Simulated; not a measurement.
ZrN (rock salt)

```yaml
crystal:
  lattice:
    - [0.00000, 2.29307, 2.29307]
    - [2.29307, 0.00000, 2.29307]
    - [2.29307, 2.29307, 0.00000]
  atoms:
    - { symbol: N, position: [0.00000, 0.00000, 0.00000] }
    - { symbol: Zr, position: [0.50000, 0.50000, 0.50000] }
```

The volume is varied about the relaxed value V₀ at fixed cell shape. Symmetry pins the atoms to their sites.

These are r2SCAN (plane waves to 500 eV, PAW, scalar-relativistic) values and carry that method's errors. k mesh 18×18×18 (Γ-centred), Fermi-Dirac smearing 0.05 eV. Stress and pressure are positive under compression. ZrN is run without spin polarisation. ZrN was relaxed with its symmetry unable to fall.

At one point of the scan the stress tensor (GPa) is:

```
   24.1      0.0      0.0
    0.0     24.1      0.0
    0.0      0.0     24.1
```

**Question.** Which point is it?
A. V/V₀ = 0.975
B. V/V₀ = 0.950
C. V/V₀ = 0.900
D. V/V₀ = 0.925

**Answer.** D, V/V₀ = 0.925

(A scan under strain: stresses follow from slopes of the energy per volume, elastic moduli from its curvatures.)
